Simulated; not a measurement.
Li:
```
CELL_PARAMETERS angstrom
      1.49687     0.86422     7.32438
     -1.49687     0.86422     7.32438
      0.00000    -1.72844     7.32438
ATOMIC_POSITIONS crystal
  Li 0.77777 0.77777 0.77777
  Li 0.22223 0.22223 0.22223
  Li 0.00000 0.00000 0.00000
```

Relaxed with LDA. Special points in fractions of this cell's reciprocal vectors: Γ (0.000, 0.000, 0.000); T (0.500, 0.500, 0.500); H2 (0.824, 0.176, 0.500); H0 (0.500, -0.176, 0.176); L (0.500, 0.000, 0.000); S0 (0.338, -0.338, 0.000); S2 (0.662, 0.000, 0.338); F (0.500, 0.000, 0.500).

List the band energies nearest the Fermi level at these points for LDA (plane waves, PAW).

In eV from the Fermi level; about four levels below and three above (degenerate sets whole), none deeper than 8.9 eV; points with the same levels are listed once.

| k | below | above |
|---|---|---|
| Γ | -3.58 -1.61 -1.61 | 5.99 5.99 13.21 13.21 |
| T | -3.08 -3.08 -0.04 | 3.19 10.95 10.96 |
| H2 | – | 1.53 1.86 2.23 |
| L | -0.09 | 0.87 1.05 3.98 |
| S0 | – | 1.53 2.01 2.22 |
| F | – | 0.23 0.30 1.23 |

Space group R-3m (9R (Sm type)). The first step of the workflow began from a Materials Project structure, measured or hypothetical; the Crystallography Open Database files this formula in space group No. 166, but the cells were not matched. It is not the phase usual at ambient conditions (space group No. 229). The LDA relaxation kept the symmetry of its start; whether a distortion lowers the energy is not shown.

Potentials: the earlier of the program's two PAW sets. The files were generated under PBE; for other functionals the program regenerates the frozen cores, and for LDA and PBEsol the local potential too.
